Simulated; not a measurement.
# Data sheet: CaMg2Bi2 (DFT)

CaMg$_{2}$Bi$_{2}$:
```
CELL_PARAMETERS angstrom
      4.73541     0.00000     0.00000
     -2.36770     4.10098     0.00000
      0.00000     0.00000     7.59428
ATOMIC_POSITIONS crystal
  Ca 0.00000 0.00000 0.00000
  Mg 0.66667 0.33333 0.37106
  Mg 0.33333 0.66667 0.62894
  Bi 0.33333 0.66667 0.23700
  Bi 0.66667 0.33333 0.76300
```

Space group P-3m1 (No. 164); conventional cell a = 4.735 Å, b = 4.735 Å, c = 7.594 Å, α = 90.00°, β = 90.00°, γ = 120.00°.

Method: DFT-PBEsol with PAW potentials. Structure relaxed to zero pressure with the same functional. Other levels are named where they apply.

Cell and energy:

| Property | Result |
|---|---|
| Volume per atom | 29.50 Å³ |
| Density | 5.70 g/cm³ |
| Formation energy from the elements (no fitted shifts) | -0.57 eV/atom |

Electronic structure:

| Property | Result |
|---|---|
| Band gap | 0.51 eV (direct) |
| Valence-band maximum | at Γ |
| Conduction-band minimum | at Γ |
| Electron effective mass | 0.037, 0.043, 0.043 mₑ (principal values) |
| Hole effective mass | 0.032, 1.8, 1.8 mₑ (principal values) |
| HSE06 gap on the PBEsol cell | 1.12 eV |
| Gap with spin–orbit coupling | 0.01 eV |

Mechanics:

| Property | Value |
|---|---|
| Bulk modulus (Birch–Murnaghan fit) | 37.8 GPa |
| Pressure derivative B′ | 4.2 |
| Elastic constants (relaxed ions, GPa) | C11 = 72.1, C12 = 26.1, C13 = 21.2, C14 = -3.9, C33 = 62.1, C44 = 26.0 |
| Mechanical stability | stable (all eigenvalues of C positive) |
| Hill bulk and shear moduli | 38.0 and 23.9 GPa |
| Young's modulus | 59.2 GPa |
| Poisson's ratio | 0.24 |
| Debye temperature from the elastic constants | 219 K |

Charges:

| Item | Result |
|---|---|
| Bader charges | Ca +1.34, Mg +1.43, Bi -2.10 e |

The first step of the workflow began from a Materials Project structure, measured or hypothetical; the Crystallography Open Database files this formula in space group No. 164, but the cells were not matched. Its standing as an ambient phase is unchecked. Symmetry was held in the PBEsol relaxation; whether a distortion lowers the energy is not shown. The references are the lowest solids computed at this level, not always the standard phases. Scalar-relativistic: spin–orbit coupling is off unless named, which matters more the heavier the elements.

Potentials: the later of the program's two PAW sets.
